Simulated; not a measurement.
## Polymorphs of HoMoN2

All numbers below come from an electronic-structure code, DFT PBE, scalar-relativistic, plane waves, PAW, and for the lanthanide a 4f-in-core norm-conserving potential. All cells share a 690 eV cutoff and Γ-centred k meshes spaced at most about 0.3 Å⁻¹ (about 0.25 or finer for metals, 2π included). Cells run with spin keep no moment; the others have no spin polarisation.

Energies over the elements count from the elements' standard structures at the same level (N₂ as a molecule), with no fitted energy shifts.

All energies are static (0 K, no zero-point motion). Only the structures computed here compete, so a lower one can exist.

Invented guesses were relaxed alike, and ends that match in structure were merged. ΔE counts from the first row. Coordination counts N atoms around Ho and Mo (those within 1.25 times the shortest such distance or 1.15 times the sum of covalent radii, 1.27 where that leaves under three). The ends were matched against large subsets of the Crystallography Open Database and the Materials Project, so a missing match doesn't prove that a structure is unreported.

```csv
#,reached from,type and space group,atoms,Å³/atom,coordination,ΔE (meV/atom),gap on mesh (eV),in databases
1,random cell,P4/mmm (No. 123),4,12.8,"Ho 8, Mo 4",0,0.00,no match
2,NaNbSe2 type (P6_3/mmc),P6_3/mmc (No. 194),8,11.7,"Ho 6, Mo 6",241,0.00,no match
3,MnCdO2 type (P4/mmm),P4/mmm (No. 123),4,12.0,"Ho 6, Mo 6",270,0.00,no match
```

The lowest: Space group P4/mmm (No. 123), tetragonal, a = 3.989 Å, c = 3.213 Å. Around Ho lie 8 N at 2.56 Å, 2 Ho at 3.21 Å and 8 Mo at 3.25 Å; Mo is surrounded by 4 N at 1.99 Å, 2 Mo at 3.21 Å and 8 Ho at 3.25 Å; N has 2 Mo at 1.99 Å and 4 Ho at 2.56 Å. Its energy over the elements is −1.03 eV/atom. It lies below the elements, which doesn't yet make it stable against other compounds or structures. An observed structure of this formula, if there is one, may be missing.

```
Ho Mo N
1.0
     3.98913    0.00000    0.00000
     0.00000    3.98913    0.00000
     0.00000    0.00000    3.21313
Ho Mo N
1 1 2
Direct
  0.50000 0.50000 0.00000
  0.00000 0.00000 0.50000
  0.50000 0.00000 0.50000
  0.00000 0.50000 0.50000
```

The second: Space group P6_3/mmc (No. 194), hexagonal, a = 2.991 Å, c = 12.120 Å. Ho is surrounded by 6 N at 2.46 Å, 6 Ho at 2.99 Å and 2 Mo at 3.03 Å; around Mo lie 6 N at 2.15 Å, 6 Mo at 2.99 Å and 2 Ho at 3.03 Å; around N lie 3 Mo at 2.15 Å, 3 Ho at 2.46 Å and 1 N at 2.56 Å. Counting N atoms around Ho and Mo, the first has Ho 8, Mo 4 and the second has Ho 6, Mo 6. Cells relaxed within their symmetry can be saddle points. Some structure types and database cells were kept out of the candidates from the start, so a known form may be missing.

The lanthanide is trivalent by construction, without f bands, f moments or other valences. The reference runs of the other elements, and any phases without the lanthanide, used 420 eV, which shifts energies against them by under 10 meV/atom. The lanthanide's reference is the lowest of its hcp, dhcp and fcc cells.
